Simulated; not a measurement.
Input:

Input:
```yaml
crystal:
  lattice:
    - [0.0, 2.969303, 2.969303]
    - [2.969303, 0.0, 2.969303]
    - [2.969303, 2.969303, 0.0]
  atoms:
    - { symbol: S, position: [0.75, 0.75, 0.75] }
    - { symbol: Hg, position: [0.0, 0.0, 0.0] }
kpoints:
  mp_grid: { grid: [7, 7, 7] }
basis: { xc_grid: 2 }
hamiltonian:
  xc: pbesol
  pseudopotentials: { kind: paw }
scf:
  occupations: { method: gaussian, width: 0.05 }
relax:
  f_tol: 0.02
  max_steps: 150
  cell: {}
output: { eigenvalues: true }
```

Output (shortened):

```
Pseudopotential: S, paw, valence charge 6
Pseudopotential: Hg, paw, valence charge 20
Functional definition: PBEsol
Crystal: 2 atoms, lattice volume = 52.359 Å³
Basis set: ecut = 420 eV, 965 PW (Γ), exchange–correlation on 60×60×60 points (8 copies of the dense FFT grid, shifted against one another)
Bands: 17, of which v1, the nominal top of the filled ones, is band 13 counted from 1 (12 counted from 0)
Symmetry: 24 space group operations
Space group: F-43m (ITA 216), of the structure as read, at distance tolerance 3.7e-5 Å
k-points: 20 of 343 (time reversal used)
SCF iter   1: F=—  HF=-14553.270900 eV  |F-HF|=—  |Δ(HF+E_count)|=         —  Δρ=4.69e-3  dr2=1.88e-2  ethr=1.77e-3  ⟨swp⟩=5.7  Hψ=1666  notcnv=0
preconditioner: auto → none
SCF iter   2: F=—  HF=-14553.265909 eV  |F-HF|=—  |Δ(HF+E_count)|=   4.99e-3  Δρ=1.36e-3  dr2=1.09e-3  ethr=7.23e-5  ⟨swp⟩=2.1  Hψ=742  notcnv=0
SCF iter   3: F=—  HF=-14553.265669 eV  |F-HF|=—  |Δ(HF+E_count)|=   2.39e-4  Δρ=6.05e-4  dr2=1.17e-4  ethr=4.21e-6  ⟨swp⟩=2.1  Hψ=501  notcnv=0
SCF iter   4: F=—  HF=-14553.265677 eV  |F-HF|=—  |Δ(HF+E_count)|=   7.31e-6  Δρ=2.54e-4  dr2=1.81e-5  ethr=4.48e-7  ⟨swp⟩=2.8  Hψ=552  notcnv=0
SCF iter   5: F=—  HF=-14553.265688 eV  |F-HF|=—  |Δ(HF+E_count)|=   1.13e-5  Δρ=2.47e-5  dr2=1.72e-7  ethr=6.97e-8  ⟨swp⟩=2.6  Hψ=499  notcnv=0
SCF iter   6: F=-14553.265688 eV  HF=-14553.265688 eV  |F-HF|=6.83e-9  |Δ(HF+E_count)|=   2.67e-7  Δρ=3.04e-6  dr2=2.62e-9  ethr=3.85e-10  ⟨swp⟩=5.2  Hψ=1451  notcnv=0
SCF 1 converged in 6 iterations: F = -14553.265688 eV  dr2 = 2.62e-9
relax step   1: F+E_penalty+E_count = -14553.26568819 eV  Δ(F+E_penalty+E_count) = +0.000e0 eV  max|allowed force component| = 1.665e-16 eV/Å  Δτ_max = 0.0000 Å  P = -1.762 GPa  Ω = 52.359 Å³  (6 SCF iters, dr2 threshold 1.00e-7 eV, accepted)
Crystal: 2 atoms, lattice volume = 50.609 Å³
iter 1 solved again at ethr=4.48e-6 eV; its pass at ethr=3.10e-3 eV (dr2=1.17e-3 eV) is discarded
SCF iter   1: F=—  HF=-14553.275468 eV  |F-HF|=—  |Δ(HF+E_count)|=         —  Δρ=1.28e-3  dr2=1.11e-3  ethr=4.48e-6  ⟨swp⟩=1.6  Hψ=2012  notcnv=0
preconditioner: auto → none
SCF iter   2: F=—  HF=-14553.275197 eV  |F-HF|=—  |Δ(HF+E_count)|=   2.71e-4  Δρ=5.46e-4  dr2=1.91e-4  ethr=4.28e-6  ⟨swp⟩=2.0  Hψ=510  notcnv=0
SCF iter   3: F=—  HF=-14553.275137 eV  |F-HF|=—  |Δ(HF+E_count)|=   5.94e-5  Δρ=2.13e-4  dr2=1.22e-5  ethr=7.36e-7  ⟨swp⟩=2.2  Hψ=505  notcnv=0
SCF iter   4: F=—  HF=-14553.275138 eV  |F-HF|=—  |Δ(HF+E_count)|=   1.16e-6  Δρ=3.07e-5  dr2=4.02e-7  ethr=4.68e-8  ⟨swp⟩=2.8  Hψ=588  notcnv=0
SCF iter   5: F=-14553.275138 eV  HF=-14553.275138 eV  |F-HF|=1.62e-8  |Δ(HF+E_count)|=   4.12e-8  Δρ=8.39e-6  dr2=1.76e-8  ethr=7.69e-10  ⟨swp⟩=5.0  Hψ=1475  notcnv=0
SCF 2 converged in 5 iterations: F = -14553.275138 eV  dr2 = 1.76e-8
relax step   2: F+E_penalty+E_count = -14553.27513824 eV  Δ(F+E_penalty+E_count) = -9.450e-3 eV  max|allowed force component| = 8.442e-17 eV/Å  Δτ_max = 0.0000 Å  P = +0.143 GPa  Ω = 50.609 Å³  energy of the carried Pulay correction = +2.499e-4 eV  (5 SCF …
Crystal: 2 atoms, lattice volume = 50.736 Å³
iter 1 solved again at ethr=1.70e-8 eV; its pass at ethr=3.10e-3 eV (dr2=4.41e-6 eV) is discarded
SCF iter   1: F=—  HF=-14553.275176 eV  |F-HF|=—  |Δ(HF+E_count)|=         —  Δρ=1.01e-4  dr2=6.97e-6  ethr=1.70e-8  ⟨swp⟩=2.5  Hψ=1963  notcnv=0
preconditioner: auto → none
SCF iter   2: F=—  HF=-14553.275173 eV  |F-HF|=—  |Δ(HF+E_count)|=   3.09e-6  Δρ=4.32e-5  dr2=1.25e-6  ethr=1.70e-8  ⟨swp⟩=2.0  Hψ=521  notcnv=0
SCF iter   3: F=—  HF=-14553.275173 eV  |F-HF|=—  |Δ(HF+E_count)|=   3.73e-7  Δρ=1.55e-5  dr2=6.61e-8  ethr=4.80e-9  ⟨swp⟩=2.1  Hψ=494  notcnv=0
SCF iter   4: F=-14553.275173 eV  HF=-14553.275173 eV  |F-HF|=5.93e-10  |Δ(HF+E_count)|=   7.86e-9  Δρ=1.74e-6  dr2=1.23e-9  ethr=1.96e-10  ⟨swp⟩=4.2  Hψ=1176  notcnv=0
SCF 3 converged in 4 iterations: F = -14553.275173 eV  dr2 = 1.23e-9
relax step   3: F+E_penalty+E_count = -14553.27517264 eV  Δ(F+E_penalty+E_count) = -3.440e-5 eV  max|allowed force component| = 7.864e-17 eV/Å  Δτ_max = 0.0000 Å  P = -0.009 GPa  Ω = 50.736 Å³  energy of the carried Pulay correction = +2.314e-4 eV  (4 SCF …
Crystal: 2 atoms, lattice volume = 50.736 Å³
iter 1 solved again at ethr=1.08e-7 eV; its pass at ethr=3.10e-3 eV (dr2=2.81e-5 eV) is discarded
SCF iter   1: F=—  HF=-14553.274931 eV  |F-HF|=—  |Δ(HF+E_count)|=         —  Δρ=5.35e-5  dr2=2.46e-7  ethr=1.08e-7  ⟨swp⟩=3.0  Hψ=2601  notcnv=0
preconditioner: auto → none
SCF iter   2: F=—  HF=-14553.274935 eV  |F-HF|=—  |Δ(HF+E_count)|=   3.44e-6  Δρ=2.46e-5  dr2=5.29e-8  ethr=9.44e-10  ⟨swp⟩=2.0  Hψ=563  notcnv=0
SCF iter   3: F=—  HF=-14553.274935 eV  |F-HF|=—  |Δ(HF+E_count)|=   5.01e-8  Δρ=7.50e-6  dr2=1.79e-8  ethr=2.04e-10  ⟨swp⟩=2.0  Hψ=500  notcnv=0
SCF iter   4: F=—  HF=-14553.274935 eV  |F-HF|=—  |Δ(HF+E_count)|=   1.66e-9  Δρ=1.45e-6  dr2=2.73e-10  ethr=6.90e-11  ⟨swp⟩=2.0  Hψ=505  notcnv=0
SCF iter   5: F=-14553.274935 eV  HF=-14553.274935 eV  |F-HF|=4.00e-11  |Δ(HF+E_count)|=  2.82e-10  Δρ=4.40e-7  dr2=1.90e-11  ethr=1.00e-12  ⟨swp⟩=4.0  Hψ=1624  notcnv=0
SCF 4 converged in 5 iterations: F = -14553.274935 eV  dr2 = 1.90e-11
relax step   4: F+E_penalty+E_count = -14553.27493484 eV  Δ(F+E_penalty+E_count) = +2.378e-4 eV  max|allowed force component| = 1.012e-16 eV/Å  Δτ_max = 0.0000 Å  P = -0.007 GPa  Ω = 50.736 Å³  stress off target by 7.18e-3 GPa  SCF on the basis re-selected at …
basis re-selected at this cell: Δ(F+E_penalty+E_count) = +2.378e-4 eV, ΔP = +0.002 GPa vs the last step
the relaxation is at rest under the 24 symmetry operations that the run kept from its start: a minimum is not shown …
SCF converged after 5 iterations
Stability not checked: this state was not tested for a lower state beside it, because too few of the mixer's solves of this state at the end of the SCF gave a …
Free energy (F): -14553.274935 eV
Harris-Foulkes:  -14553.274935 eV  (|F-HF|=4.00e-11)
Internal energy: -14553.274710 eV  (E = F + TS)
E sigma→0 (E₀):  -14553.274822 eV
Entropy (-TS):   -0.000225 eV (-0.112 meV/atom)
Fermi energy:    8.025548 eV
--- Per-component energies (eV) ---
  E_band       = -500.714575
  E_kinetic    = 708.767772
  E_local      = -3449.251345  (includes V_loc(G=0)·N_el)
  E_nonlocal   = 105.502448
  E_hartree    = 1464.504383
  E_xc         = -313.970027
  E_vxc        = -347.640631  (∫ρ·V_xc dr)
  E_paw        = -10384.311272  (= ΣΔE_a)
  E_vpaw       = -447.102473  (= ΣTr[D̂ρ^β])
  E_aug_tail   = 0.000913  (compensation charges beyond the density's cutoff)
  E_ewald      = -2684.908183
  E_core_change = 0.390601  (= ΣΔE_core)
  E_smearing   = -0.000225  (= −TS)
  E_closure    =  0.000000  (closes the sum)
  Σ components = -14553.274935   (vs F -14553.274935, Δ=0.00e0)
  [band-id]    e_kinetic+e_local+e_nonlocal+2·e_hartree+e_vxc+e_vpaw+e_augmentation_tail = -500.714551   (vs E_band -500.714575, Δ=2.48e-5)
--- Forces (eV/Å), atoms counted from 1 ---
  atom   1  S      0.00000000     0.00000000     0.00000000
  atom   2  Hg     0.00000000     0.00000000     0.00000000
  max |Σ_I F_I| component: 1.95e-16 eV/Å
--- Stress (GPa, compression-positive) ---
       -0.007182       0.000000       0.000000
        0.000000      -0.007182       0.000000
        0.000000       0.000000      -0.007182
  P = ⅓ Tr σ = -0.0072 GPa (-0.072 kbar)
--- Band table (eV; the first three rows and the last of 20) ---
  k-point 0: bands = ["-106.2323", "-54.6483", "-54.6483", "-54.6483", "-5.1872", "0.9661", "0.9661", "0.9661", "1.8609", "1.8609", "7.4437", "8.0103", "8.0103", "8.0103", "13.9310", "13.9310", "13.9310"]
  k-point 1: bands = ["-106.2323", "-54.6485", "-54.6483", "-54.6483", "-5.0895", "1.0009", "1.0127", "1.0127", "1.8580", "1.8580", "6.2753", "7.8178", "7.8178", "8.8493", "13.4593", "14.1895", "14.1895"]
  k-point 2: bands = ["-106.2323", "-54.6488", "-54.6484", "-54.6484", "-4.8623", "1.1054", "1.1054", "1.2207", "1.8747", "1.8747", "4.6262", "7.4076", "7.4076", "9.4126", "13.6310", "14.5793", "14.5793"]
  k-point 19: bands = ["-106.2323", "-54.6490", "-54.6488", "-54.6486", "-4.4792", "1.2705", "1.4224", "1.7417", "1.8359", "2.4952", "2.9538", "5.1549", "5.9603", "11.5782", "13.0622", "14.8001", "16.0913"]
--- Relaxed structure (3 steps of the walk, 3 accepted, 1 SCFs on fresh bases) ---
  F+E_penalty+E_count = -14553.27493484 eV   max|allowed force component| = 1.012e-16 eV/Å   (the final SCF, on the basis selected at the relaxed cell)
  cell:  # Å, volume = 50.7365 Å³
    - [0.0, 2.938304560468437, 2.938304560468437]
    - [2.938304560468437, 0.0, 2.938304560468437]
    - [2.938304560468437, 2.938304560468437, 0.0]
  atoms:
    - { symbol: S, position: [0.7499999999999998, 0.7499999999999998, 0.7499999999999998] }
    - { symbol: Hg, position: [0.0, 0.0, 0.0] }
```

Cost: around 7 core-seconds (rough) on shared cores.

The PBEsol relaxation kept the symmetry of its start. Scalar-relativistic: spin–orbit coupling is off unless named, which matters more the heavier the elements.

Potentials: the later of the program's two PAW sets.

The program is a plane-wave DFT code.
